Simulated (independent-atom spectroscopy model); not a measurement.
X-ray reflectivity of In / GaN

Calculated: specular X-ray reflectivity by Parratt recursion with Névot-Croce roughness and Henke factors; no beam divergence or background; θ is the grazing angle of incidence, not 2θ. Photon energy 8047.8 eV; layers from the top.

```tsv
layer	density (g/cm³)	thickness (nm)	roughness of its top (nm)
In	6.48	50.7	0.81
GaN	6.15	substrate	0.46
```

(θ (°), log₁₀ R): (0.070, -0.02), (0.090, -0.02), (0.110, -0.03), (0.130, -0.04), (0.150, -0.04), (0.170, -0.05), (0.190, -0.06), (0.210, -0.07), (0.230, -0.08), (0.250, -0.10), (0.270, -0.12), (0.290, -0.14), (0.310, -0.19), (0.330, -0.28), (0.350, -0.50), (0.370, -0.74), (0.390, -0.98), (0.410, -1.12), (0.430, -1.30), (0.450, -1.43), (0.470, -1.52), (0.490, -1.68), (0.510, -1.79), (0.530, -1.83), (0.550, -1.97), (0.570, -2.10), (0.590, -2.12), (0.610, -2.20), (0.630, -2.35), (0.650, -2.41), (0.670, -2.42), (0.690, -2.53), (0.710, -2.67), (0.730, -2.69), (0.750, -2.70), (0.770, -2.82), (0.790, -2.95), (0.810, -2.96), (0.830, -2.97), (0.850, -3.09)

The reflectivity stays below one half from 0.35° on. Away from its ends the grid shows no minima deeper than 0.02 in log₁₀ R, and log₁₀ R is -3.1 at 0.85°.
